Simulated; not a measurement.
**Two-dimensional Pd, first-principles data**

Pd:
```
CELL_PARAMETERS angstrom
      2.59711     0.00000     0.00000
     -1.29856     2.24916     0.00000
      0.00000     0.00000    26.00000
ATOMIC_POSITIONS crystal
  Pd 0.00000 0.00000 0.50000
```
The run is spin-polarised; directions of the spins, atom by atom: +.
Free-standing layer in the xy plane with vacuum along z and no interaction between images.

Method: DFT-r²SCAN+D4 with PAW potentials. Lattice and atoms are relaxed at this level; other levels are named.

**Structure**

```yaml
In-plane lattice: a = 2.597 Å
distance_between_the_outermost_nuclei: 0.00 Å
```

**Electronic structure**

```yaml
electronic_character: metallic
work_function: 6.11 eV
```

**Magnetism**

```yaml
magnetic_order: ferromagnetic
net_moment: 0.23 μB per atom
```

Space group P6/mmm (flat triangular-type). The layer was typed in or built on a layer type; whether it exists free-standing was not checked. It is flat by the symmetry kept. The cell was relaxed with r²SCAN+D4 under the symmetry of its start; whether a distortion lowers the energy is not shown. Spin order of the final state: ferromagnetic, the only order run, not a proven ground state. The cell computed holds one magnetic atom, so no antiferromagnetic order was within reach. The small moment depends on smearing and k-mesh: 0.23 μB is for Gaussian smearing of 0.1 eV on a 30×30 mesh, while 0.05 eV on an 18×18 mesh gives 0.32 μB at nearly the same lattice constant. r²SCAN tends to overstate the magnetism of itinerant metals such as Pd. Other orbital occupations within this spin state were not tried. The pairwise dispersion correction was not fitted to metals.

Potentials: the later of the program's two PAW sets.
